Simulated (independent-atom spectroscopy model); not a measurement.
## X-ray reflectivity of MgF₂ / TaN / GaN

Simulated: specular X-ray reflectivity by Parratt recursion with Névot-Croce roughness and Henke factors; no beam divergence or background; θ is the grazing angle of incidence, not 2θ. Photon energy 17479.3 eV; layers from the top.

```
layer  density (g/cm³)  thickness (nm)  roughness of its top (nm)
 MgF₂             3.09            52.8                       0.65
  TaN            13.63            30.7                       0.74
  GaN             6.15       substrate                       0.17
```

(θ (°), log₁₀ R): (0.060, 0.00), (0.070, 0.00), (0.080, 0.00), (0.090, 0.00), (0.100, 0.00), (0.110, -0.01), (0.120, -0.15), (0.130, -0.04), (0.140, -0.07), (0.150, -0.06), (0.160, -0.12), (0.170, -0.08), (0.180, -0.14), (0.190, -0.15), (0.200, -0.15), (0.210, -0.27), (0.220, -0.35), (0.230, -0.58), (0.240, -0.89), (0.250, -1.03), (0.260, -1.22), (0.270, -1.29), (0.280, -1.42), (0.290, -1.50), (0.300, -1.86), (0.310, -1.93), (0.320, -1.67), (0.330, -1.69), (0.340, -2.52), (0.350, -3.06), (0.360, -2.09), (0.370, -1.89), (0.380, -2.37), (0.390, -2.61), (0.400, -2.84), (0.410, -2.47), (0.420, -2.58), (0.430, -2.37), (0.440, -2.51), (0.450, -3.75)

The reflectivity stays below one half from 0.22° on. Away from its ends the grid shows 6 minima deeper than 0.02 in log₁₀ R, and log₁₀ R is -3.7 at 0.45°. Above the critical angle this step would barely resolve the fastest fringes.
